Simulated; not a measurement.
**Calculated with an electronic-structure code: InAg$_{2}$, settings compared**

Run with:

```bash
dft run input.yaml --threads 1 --pin off --max-ram 2560MiB --backend cpu --events-out ev --progress --plain --runs-dir out
```

input.yaml:

```yaml
crystal:
  lattice:
    - [2.279568, 3.948325, 0.0]
    - [-2.279568, 3.948325, 0.0]
    - [0.0, 0.0, 5.555515]
  atoms:
    - { symbol: Ag, position: [0.3333, 0.3334, 0.25] }
    - { symbol: Ag, position: [0.6666, 0.6667, 0.75] }
    - { symbol: Ag, position: [0.0, 0.0, 0.0] }
    - { symbol: Ag, position: [0.0, 0.0, 0.5] }
    - { symbol: In, position: [0.3333, 0.3334, 0.75] }
    - { symbol: In, position: [0.6666, 0.6667, 0.25] }
  symmetry: { tolerance: 0.0003 }
kpoints:
  mp_grid: { grid: [5, 5, 3], shift: [0, 0, 0] }
magnetization:
  spin_polarized: false
scf:
  occupations: { method: fermi_dirac }
hamiltonian:
  pseudopotentials: { kind: paw }
  xc: pbe
basis:
  ecutwfc: 420
output:
  forces: true
  stress: true
  eigenvalues: true
  write_density: true
  write_potential: true
  elf: true
  volumetric_format: npy
```

Origin of the cell: a known structure type with other elements, at an estimated volume, so it need not be a known compound.

The smearing width isn't typed, so it takes its default of 0.1 eV.

Output of this run (shortened):

```
Warning: the atoms were moved onto the symmetric positions of the space group found under crystal.symmetry.tolerance 3.0e-4 (fractional; no operation is sought that the atoms, as they stand i […]
Pseudopotentials: kind: paw
Pseudopotential: Ag, paw, valence charge 19, recommended cutoff 420 eV (normal), Ag.paw
Pseudopotential: In, paw, valence charge 13, recommended cutoff 420 eV (normal), In.paw
Functional definition: PBE
  exchange = pbe_x(kappa = kappa, mu = beta*pi^2/3)
  correlation = pbe_c(beta = beta)
Crystal: 6 atoms, lattice volume = 100.005 Å³
Basis set: ecut = 420 eV, 1921 PW (Γ), exchange–correlation on 64×64×80 points (8 copies of the dense FFT grid, shifted against one another)
Bands: 62, of which v1, the nominal top of the filled ones, is band 51 counted from 1 (50 counted from 0)
Symmetry: 24 space group operations
Space group: P63/mmc (ITA 194), of the structure as read, at distance tolerance 1.4e-3 Å
[… 5 lines left out …]
Initial density: superposition of atomic densities (neutral atoms: chi_scale 0, normalization atom), corrected by the library's trained network
Functional: x = pbe(κ = 0.804, μ = 0.219515), c = pbe(β = 0.066725)
SCF iter   1: F=—  HF=-41557.052815 eV  Δρ=2.50e-3  dr2=7.55e-3  defer=7
SCF iter   2: F=—  HF=-41557.052762 eV  Δρ=1.14e-3  dr2=1.17e-3  defer=11
SCF iter   3: F=—  HF=-41557.052649 eV  Δρ=4.94e-4  dr2=2.73e-4  defer=11
SCF iter   4: F=—  HF=-41557.052586 eV  Δρ=7.11e-5  dr2=4.67e-6  defer=11
SCF iter   5: F=—  HF=-41557.052610 eV  Δρ=2.55e-5  dr2=3.99e-7  defer=11
SCF iter   6: F=-41557.052610 eV  HF=-41557.052610 eV  Δρ=9.63e-6  dr2=6.35e-8
SCF 1 converged in 6 iterations: F = -41557.052610 eV  dr2 = 6.35e-8
SCF converged after 6 iterations
Free energy (F): -41557.052610 eV
Harris-Foulkes:  -41557.052610 eV  (|F-HF|=4.38e-8)
Internal energy: -41557.004459 eV  (E = F + TS)
E sigma→0 (E₀):  -41557.028535 eV
Entropy (-TS):   -0.048150 eV (-8.025 meV/atom)
Fermi energy:    18.716400 eV
--- Per-component energies (eV) ---
  E_band       = -785.623497
  E_kinetic    = 2608.506416
  E_local      = -10571.216571  (includes V_loc(G=0)·N_el)
  E_nonlocal   = 1050.768609
  E_hartree    = 4762.252296
  E_xc         = -1178.166341
  E_vxc        = -1149.536673  (∫ρ·V_xc dr)
  E_paw        = -23915.634949  (= ΣΔE_a)
  E_vpaw       = -2248.622333  (= ΣTr[D̂ρ^β])
  E_aug_tail   = 0.001306  (compensation charges beyond the density's cutoff)
  E_ewald      = -14313.515226
  E_smearing   = -0.048150  (= −TS)
  Σ components = -41557.052610   (vs F -41557.052610, Δ=0.00e0)
--- Forces (eV/Å), atoms counted from 1 ---
  atom   1  Ag     0.000000     0.000000     0.000000
  atom   2  Ag    -0.000000    -0.000000     0.000000
  atom   3  Ag    -0.000000    -0.000000     0.000000
  atom   4  Ag     0.000000    -0.000000    -0.000000
  atom   5  In    -0.000000     0.000000     0.000000
  atom   6  In     0.000000     0.000000     0.000000
  max |Σ_I F_I| component: 3.70e-17 eV/Å
--- Stress (GPa, compression-positive) ---
       21.432265       0.000000       0.000000
        0.000000      21.432265       0.000000
        0.000000       0.000000      18.158171
  P = ⅓ Tr σ = 20.3409 GPa (203.409 kbar)
```

The same input was run again with these changes:

1. `scf.lower_state_search` default → standard; `basis.ecutwfc` 420 → "550 eV"; typed moments: none
2. `scf.occupations.width` default → 0.025
3. `scf.n_extra_bands` default → 4
4. `hamiltonian.xc` pbe → lda; `scf.convergence.dr2_threshold` default → 1.0e-08; `kpoints.mp_grid.grid` [5, 5, 3] → [8, 8, 4]

| run | end | SCF iterations | P (GPa) | max force component (eV/Å) | moment (μB) | ΔE(σ→0) (meV/atom) |
| --- | --- | --- | --- | --- | --- | --- |
| base | converged | 6 | 20.34 | 0.000 | – | 0 |
| 1 | converged | 7 | 20.32 | 0.000 | – | -1.97 |
| 2 | converged | 6 | 20.35 | 0.000 | – | 1.92 |
| 3 | converged | 6 | 20.34 | 0.000 | – | 0.00 |
| 4 | converged | 8 | 8.49 | 0.000 | – | – |

Energies are compared only where functional, datasets, charge and starting cell are the same.

Caveats of the base run: the k mesh is coarse if the cell is a metal.

The base run ran for 8.3 s on 1 thread of Arm Neoverse N1 (shared host), peak memory 0.38 GiB, from the program's own first density.
